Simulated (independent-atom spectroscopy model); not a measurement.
**Photoelectron survey of LiNbO₃**

Material: LiNbO₃, density 4.65 g/cm³ (nominal value). Simulated survey. Each area is atoms × Dirac-Hartree-Slater cross section × dipole angular factor (unpolarised light) × TPP-2M mean free path, with flat transmission and tabulated elemental binding energies, so there are no chemical shifts. The TPP-2M gap parameter is 3.8 eV. Listed are full shells bound by more than 14 eV, with kinetic energy above 150 eV and area above 1 % of the strongest (a doublet is listed only if both partners pass the cuts on binding and kinetic energy, and then whole if its stronger partner passes 1 %); Auger lines and the 2s levels of N, O and F are left out, and shallow levels are bands in real solids.

Conditions: photon energy 1486.7 eV, 60° between source and analyser.

Peaks as binding energy (eV) (assignment, relative intensity): 30.8 (Nb 4p3/2, 11.9), 32.6 (Nb 4p1/2, 6.1), 56.4 (Nb 4s, 6.3), 202.3 (Nb 3d5/2, 65.7), 205.0 (Nb 3d3/2, 45.2), 360.6 (Nb 3p3/2, 70.8), 376.1 (Nb 3p1/2, 35.8), 466.6 (Nb 3s, 27.2), 532.0 (O 1s, 100.0).

No peak is listed for Li: its lines are not excited, lie outside the range or fall under the cut.
